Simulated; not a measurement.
Total density of states per atom from DFT-r²SCAN with PAW potentials, in 0.25 eV bins, energy from the valence-band maximum:

```
E (eV) | states/eV/atom
    -7.86 | ## 0.25
    -7.61 | # 0.14
    -7.36 | # 0.07
    -7.11 |  0.04
    -6.86 |  0.01
    -6.61 |  0.00
    -6.36 |  0.00
    -6.11 |  0.00
    -5.86 |  0.00
    -5.61 | ##### 0.50
    -5.36 | ######## 0.84
    -5.11 | ##### 0.48
    -4.86 | #### 0.40
    -4.61 | ##### 0.48
    -4.36 | ############# 1.28
    -4.11 | ########## 1.05
    -3.86 | ############### 1.53
    -3.61 | ################ 1.64
    -3.36 | ############################## 3.03
    -3.11 | ############### 1.51
    -2.86 | #### 0.36
    -2.61 | ## 0.16
    -2.36 | ## 0.22
    -2.11 | ### 0.25
    -1.86 | ## 0.21
    -1.61 | ## 0.17
    -1.36 | ## 0.16
    -1.11 | # 0.07
    -0.86 |  0.03
    -0.61 |  0.01
    -0.36 |  0.00
    -0.11 |  0.00
     0.14 |  0.00
     0.39 |  0.00
     0.64 |  0.00
     0.89 | # 0.08
     1.14 | ## 0.24
     1.39 | #### 0.45
     1.64 | #### 0.38
     1.89 | ### 0.26
     2.14 | ### 0.25
     2.39 | ### 0.29
     2.64 | ### 0.34
     2.89 | #### 0.45
     3.14 | ## 0.23
     3.39 | ### 0.34
     3.64 | ###### 0.58
     3.89 | ####### 0.68
     4.14 | ############ 1.23
     4.39 | ################ 1.64
     4.64 | ############### 1.52
     4.89 | ############ 1.25
     5.14 | ########## 1.06
     5.39 | ################ 1.63
```

Q: Which of these materials gives this?
(A) CsSnBr3, cubic perovskite
(B) IrO2, rutile
(C) Mg2Sn, fluorite or antifluorite type
(D) W2C, P-3m1 (C on 1a, W on 2d)

A: A, CsSnBr3, cubic perovskite. Top 1 eV of the valence band: Br 4p 43 %, Sn 5s 31 %, Sn 5p 21 %. Bottom 1 eV of the conduction band: Sn 5p 76 %, Br 4p 9 %, Br 4s 9 %. Projections are on Löwdin-orthogonalised atomic valence shells; empty p or d shells of many metals are not among them.

Space group Pm-3m (cubic perovskite). The cell was relaxed with r²SCAN under the symmetry of its start; of distortions, only those at the zone centre were tested. Spin–orbit coupling is left out wherever it is not named.

Potentials: the later of the program's two PAW sets.
